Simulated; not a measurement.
HfS$_{3}$:
```yaml
crystal:
  lattice:
    - [5.14160, 0.00000, 0.00000]
    - [0.00000, 3.60920, 0.00000]
    - [-1.19522, 0.00000, 9.14596]
  atoms:
    - { symbol: Hf, position: [0.28500, 0.75000, 0.65081] }
    - { symbol: Hf, position: [0.71500, 0.25000, 0.34919] }
    - { symbol: S, position: [0.87709, 0.75000, 0.17915] }
    - { symbol: S, position: [0.12291, 0.25000, 0.82085] }
    - { symbol: S, position: [0.23796, 0.25000, 0.44832] }
    - { symbol: S, position: [0.76204, 0.75000, 0.55168] }
    - { symbol: S, position: [0.52687, 0.25000, 0.82063] }
    - { symbol: S, position: [0.47313, 0.75000, 0.17937] }
```

Relaxed with r²SCAN. Special points in fractions of this cell's reciprocal vectors: Γ (0.000, 0.000, 0.000); Z (0.000, 0.500, 0.000); D (0.000, 0.500, 0.500); B (0.000, 0.000, 0.500); A (-0.500, 0.000, 0.500); E (-0.500, 0.500, 0.500); C2 (-0.500, 0.500, 0.000); Y2 (-0.500, 0.000, 0.000).

List the band energies nearest the valence-band maximum at these points for DFT-r²SCAN with PAW potentials.

In eV from the valence-band maximum; about four levels below and three above (degenerate sets whole), none deeper than 8.9 eV; points with the same levels are listed once.

| k | below | above |
|---|---|---|
| Γ | -0.38 -0.26 -0.17 0.00 | 1.55 2.19 4.10 |
| Z | -1.88 -1.88 -0.77 -0.77 | 4.04 4.04 4.46 4.46 |
| D | -1.91 -1.91 -0.77 -0.77 | 4.06 4.06 4.49 4.49 |
| B | -0.33 -0.27 -0.20 -0.03 | 1.48 2.28 4.07 |
| A | -0.98 -0.52 -0.25 -0.22 | 1.80 1.98 2.22 |
| E | -1.58 -1.58 -1.06 -1.06 | 2.16 2.16 3.99 3.99 |
| C2 | -1.64 -1.64 -0.97 -0.97 | 2.15 2.15 3.92 3.92 |
| Y2 | -0.60 -0.22 -0.21 -0.17 | 1.80 1.99 2.20 |

Space group P2_1/m. The first step of the workflow began from a Materials Project structure, measured or hypothetical; the Crystallography Open Database copy checked does not list it. Its standing as an ambient phase is unchecked. The cell was relaxed with r²SCAN under the symmetry of its start; whether a distortion lowers the energy is not shown. No spin polarisation was allowed. A crystal of weakly bound layers computed without a dispersion correction: the cell and the soft elastic constants depend strongly on that. Spin–orbit coupling is left out wherever it is not named.

Potentials: the later of the program's two PAW sets.
